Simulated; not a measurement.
**SnO2 with Mn replacing Sn: gradients before and after relaxing the atoms**

Start: a supercell of SnO2 (rutile type, P4_2/mnm) built from a refined structure from the COD, with all atoms left at the host's positions.

Space group Fmmm (No. 69); a = 6.3730, b = 13.4011, c = 13.4011 Å.

| site | Wyckoff | site symmetry | x | y | z |
| --- | --- | --- | --- | --- | --- |
| Mn | 4a | mmm | 0.0000 | 0.0000 | 0.0000 |
| Sn2 | 4b | mmm | 0.5000 | 0.0000 | 0.0000 |
| Sn3 | 8c | 2/m.. | 0.0000 | 0.7500 | 0.7500 |
| Sn5 | 8d | .2/m. | 0.7500 | 0.0000 | 0.7500 |
| Sn7 | 8e | ..2/m | 0.7500 | 0.2500 | 0.0000 |
| O9 | 8i | mm2 | 0.0000 | 0.0000 | 0.8465 |
| O10 | 8i | mm2 | 0.5000 | 0.0000 | 0.8465 |
| O11 | 16m | m.. | 0.0000 | 0.7500 | 0.5965 |
| O13 | 16k | .2. | 0.7500 | 0.8465 | 0.7500 |
| O15 | 16o | ..m | 0.7500 | 0.0964 | 0.0000 |

One atom of each set is listed; the run and its k-mesh use a cell of 24 atoms with edges of 7.42, 7.42, 7.42 Å.

The numbers come from a DFT calculation (PBE, plane waves and PAW, scalar-relativistic, collinear spin, 420 eV cutoff, Γ-centred 4×4×4 k-points, Fermi–Dirac smearing 0.01 eV). Start moments as typed (μB): 3 on each Mn, none on the rest.

The largest force at the start is 2.1 eV/Å. Relaxing the ions at fixed cell moves them by 0.121 Å at most (atom 16, O) and 0.069 Å rms. End positions:

Mn (0.0000, 0.0000, 0.0000)
Sn2 (0.5000, 0.0000, 0.0000)
Sn3 (0.0000, 0.7500, 0.7500)
Sn5 (0.7500, 0.0000, 0.7500)
Sn7 (0.7500, 0.2500, 0.0000)
O9 (0.0000, 0.0000, 0.8530)
O10 (0.5000, 0.0000, 0.8469)
O11 (0.0000, 0.7574, 0.5970)
O13 (0.7500, 0.8472, 0.7500)
O15 (0.7677, 0.0932, 0.0000)

| site | moved (Å) | first shell before | first shell after | V_zz before (10²¹ V/m²) | η before |
| --- | --- | --- | --- | --- | --- |
| Mn | 0.000 | 6 O at 2.05–2.06 Å | 6 O at 1.94–1.97 Å | 1.21 | 0.87 |
| Sn2 | 0.000 | 6 O at 2.05–2.06 Å | 6 O at 2.05–2.11 Å | -5.56 | 0.82 |
| Sn3 | 0.000 | 6 O at 2.05–2.06 Å | 6 O at 2.05–2.06 Å | -5.70 | 0.85 |
| Sn5 | 0.000 | 6 O at 2.05–2.06 Å | 6 O at 2.05–2.11 Å | -5.47 | 0.92 |
| Sn7 | 0.000 | 6 O at 2.05–2.06 Å | 6 O at 2.06–2.10 Å | -5.64 | 0.81 |
| O9 | 0.088 | 2 Sn at 2.05 Å, 1 Mn at 2.06 Å | 1 Mn at 1.97 Å, 2 Sn at 2.11 Å | -11.45 | 0.39 |
| O10 | 0.005 | 3 Sn at 2.05–2.06 Å | 3 Sn at 2.05–2.06 Å | -10.59 | 0.19 |
| O11 | 0.099 | 3 Sn at 2.05–2.06 Å | 3 Sn at 2.05–2.06 Å | -10.49 | 0.09 |
| O13 | 0.009 | 3 Sn at 2.05–2.06 Å | 3 Sn at 2.05–2.06 Å | -10.52 | 0.10 |
| O15 | 0.121 | 1 Mn at 2.05 Å, 2 Sn at 2.05–2.06 Å | 1 Mn at 1.94 Å, 2 Sn at 2.10–2.11 Å | -11.33 | 0.29 |

Problem. How do the gradients change?

Solution. 

| site | V_zz after | η after | change of V_zz |
| --- | --- | --- | --- |
| Mn | 0.66 | 0.64 | -0.55 |
| Sn2 | 9.83 | 0.17 | – |
| Sn3 | 5.69 | 0.73 | – |
| Sn5 | 5.21 | 0.17 | – |
| Sn7 | -6.40 | 0.22 | -0.76 |
| O9 | -11.47 | 0.41 | -0.02 |
| O10 | -10.88 | 0.31 | -0.29 |
| O11 | -10.63 | 0.10 | -0.14 |
| O13 | -10.74 | 0.14 | -0.22 |
| O15 | -11.17 | 0.22 | +0.16 |

The largest change of V_zz along a kept axis is on Sn7, from -5.64 to -6.40. The whole tensor moves most on Sn2, by 4.77 along its most changed direction. In per cent, |V_zz| changes by -45 on Mn, +13 on Sn, -1 to +3 on O (all sites that start above 0.5, bar those whose gradient vanishes or changes sign or whose main axis turns by over 40°). Where |V_zz| stays above 0.1 and the axes keep their order, η moves most on Sn7, from 0.81 to 0.22. On Mn V_xx and V_yy change places (or their axes turn by over 50°), so the two values of η hide a larger change. On Sn3, Sn2, Sn5 the largest principal value lies along another axis in the second run, so the two V_zz can't be compared directly. The electronic state changes along with the positions (absolute moment from 3.6 to 3.3 μB), so the changes aren't those of geometry alone.

The defect repeats with the cell of 24 atoms, so it feels its images: sites between two images don't show the values beside a lone defect, and zeros or small values of η there can come from the images' arrangement. O and Sn carry a gradient in the pure host already, so the values there aren't the defect's effect alone.
Before: Without spin–orbit coupling (the program notes it for Sn) the gradients can shift by some per cent, and by up to a factor of two as the program warns. The cell keeps the host's lattice, and with the defect in it the PBE pressure is 6 GPa. The neighbours have not yet relaxed around the defect (largest force 2.1 eV/Å), and relaxing can change the values around it severalfold.
After: The relaxation keeps the site symmetry mmm of the start, so the impurity can't leave its site; a start off the site could end lower. Without spin–orbit coupling (the program notes it for Sn) the gradients can shift by some per cent, and by up to a factor of two, as the program warns.

Time and hardware: of two timed runs behind this (inputs of 24 atoms), the shorter took 36 s of wall time and the longer 1.7 min, on 4 threads of AMD EPYC 7B13 (Zen 3). Launch command: `dft run input.yaml --threads 4 --pin off --max-ram 8192MiB --backend cpu --events-out ev --progress --plain --runs-dir out`. The machines were shared, and the program was a development build.
